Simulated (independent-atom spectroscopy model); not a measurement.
Simulated ion backscattering from a thin film (Rutherford cross sections with L'Ecuyer screening, mean atomic weights, no energy loss or resonances); ideal resolution, and atoms about as light as the ion give no peak. Conditions: 0.1 MeV ¹H ions, scattering angle 170°.

Question: Which composition gives this spectrum?

```
energy (keV)  relative intensity
        69.0                 1.3
        93.4                54.0
        97.6               100.0
```

In this model the signal per atom, relative to the largest, is 0.00629 for the peak at 69.0, 0.180 for the peak at 93.4, 1.00 for the peak at 97.6.

A. HoCo₂B₂
B. HoCoB₄
C. Ho₂Co₇B₃
D. HoCo₃B₂

Answer: D. Assignments: 69.0 B, 93.4 Co, 97.6 Ho. Intensity over signal per atom gives B 1.3/0.00629 ≈ 200, Co 54.0/0.180 ≈ 300, Ho 100.0/1.00 ≈ 100, in the ratio 2 : 3 : 1.
